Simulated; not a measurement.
Data sheet: NiSe (DFT)

NiSe:
```
NiSe
1.0
    4.97259     2.87092     1.10592
   -4.97259     2.87092     1.10592
    0.00000    -5.74185     1.10592
Ni Se
3 3
Direct
  0.73748   0.99272   0.99272
  0.99272   0.73748   0.99272
  0.99272   0.99272   0.73748
  0.61420   0.27545   0.27545
  0.27545   0.61420   0.27545
  0.27545   0.27545   0.61420
```

Space group R3m (No. 160); conventional cell a = b = 9.945 Å, c = 3.318 Å, α = β = 90.00°, γ = 120.00°.

Method: the unnamed program at the r²SCAN level (PAW). Structure relaxed to zero pressure with the same functional. Other levels are named where they apply.

**Cell and energy**

```yaml
volume_per_atom: 15.79 Å³
density: 7.24 g/cm³
Formation energy from the elements (no fitted shifts): -0.33 eV/atom
```

**Electronic structure**

```yaml
electronic_character: metallic (no gap)
Density of states at the Fermi level: 0.53 states/eV per atom (mean over ±0.08 eV)
```

The workflow started from a Materials Project entry (that database holds measured and hypothetical structures alike); the Crystallography Open Database copy checked does not list it. COD files the formula under space group No. 194, so this cell is another polymorph or a model. Its standing as an ambient phase is unchecked. The cell was relaxed with r²SCAN under the symmetry of its start; whether a distortion lowers the energy is not shown. No spin polarisation was allowed. The references are the lowest solids computed at this level, not always the standard phases. Scalar-relativistic: spin–orbit coupling is off unless named, which matters more the heavier the elements.

Potentials: the later of the program's two PAW sets.
